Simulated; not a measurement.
SrScO2F in space group P4/mmm (No. 123; Sr on 1d, Sc on 1a, O on 2f, F on 1b) at seven volumes, PBEsol (plane waves, PAW), shape and atoms relaxed at each. One row is withheld.

| V (Å³/atom) | P (GPa) |
|---|---|
| 12.273 | ? |
| 12.678 | 9.19 |
| 13.082 | 4.22 |
| 13.487 | 0.00 |
| 13.892 | -3.60 |
| 14.296 | -6.65 |
| 14.701 | -9.25 |

**Question.** Fit the shown pressures and predict the withheld one.

**Answer.** Third-order Birch–Murnaghan: P = (3/2)B₀(x^(7/2) − x^(5/2))[1 + (3/4)(B′ − 4)(x − 1)] with x = (V₀/V)^(2/3). Least squares on the six rows gives V₀ = 13.487 Å³/atom, B₀ = 129.7 GPa, B′ = 4.41. At V = 12.273, x = 1.0649 and P = 15.07 GPa. The run itself gave 15.03 GPa.

The start of the workflow was typed in or built on a structure type; neither database checked (COD, Materials Project) lists it. Its standing as an ambient phase is unchecked. Symmetry was held in the PBEsol relaxation. At this level the phase is dynamically unstable (imaginary phonons). No spin polarisation was allowed. The volume moved by -17 % from the start of the relaxation.

Potentials: the earlier of the program's two PAW sets. The files were generated under PBE; for other functionals the program regenerates the frozen cores, and for LDA and PBEsol the local potential too.
